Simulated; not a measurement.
SnTe:
```
SnTe
1.0
    0.00000     3.18789     3.18789
    3.18789     0.00000     3.18789
    3.18789     3.18789     0.00000
Sn Te
1 1
Direct
  0.00000   0.00000   0.00000
  0.50000   0.50000   0.50000
```

This is the r²SCAN-relaxed structure.

All from the unnamed program at the r²SCAN level (PAW), unless another level is named. Give the Bader charges.

Sn +0.70, Te -0.70 e.

Space group Fm-3m (rock salt). The cell was relaxed with r²SCAN under the symmetry of its start. At this level the phase is dynamically unstable (imaginary phonons). Scalar-relativistic: spin–orbit coupling is off unless named, which matters more the heavier the elements.

Potentials: the earlier of the program's two PAW sets. The files were generated under PBE; for other functionals the program regenerates the frozen cores, and for LDA and PBEsol the local potential too.
